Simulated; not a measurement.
Ce (fcc (Cu type)), relaxed and computed with several functionals (plane waves, PAW).

```csv
functional,a (Å)
LDA,4.519
PBE+D3(BJ),___
r²SCAN+D4,4.639
PBE,4.731
PBEsol,4.576
r²SCAN,4.662
```

Task: Fill in the missing entries.

Result: 
- PBE+D3(BJ), a (Å): 4.592

The 4f shell is in the valence, and the state reached may lie above the lowest one. Without moments, these cells stand for the collapsed α phase of fcc Ce, not for the larger γ phase found at room temperature. Relaxed far from the cell of the γ phase: Ce, fcc (Cu type) with LDA; Ce, fcc (Cu type) with PBE+D3(BJ); Ce, fcc (Cu type) with r²SCAN+D4; Ce, fcc (Cu type) with PBE; Ce, fcc (Cu type) with PBEsol; Ce, fcc (Cu type) with r²SCAN. Began spin-polarised and lost the moments: Ce, fcc (Cu type) with LDA; Ce, fcc (Cu type) with PBE+D3(BJ); Ce, fcc (Cu type) with r²SCAN+D4; Ce, fcc (Cu type) with PBE; Ce, fcc (Cu type) with PBEsol; Ce, fcc (Cu type) with r²SCAN. All cells were relaxed under the symmetry of their starts (and spin orders); stability against distortions was not tested throughout. No Hubbard U is applied. Spin–orbit coupling is left out wherever it is not named.

Potentials: the earlier of the program's two PAW sets. The files were generated under PBE; for other functionals the program regenerates the frozen cores, and for LDA and PBEsol the local potential too.

The program is a plane-wave DFT code.
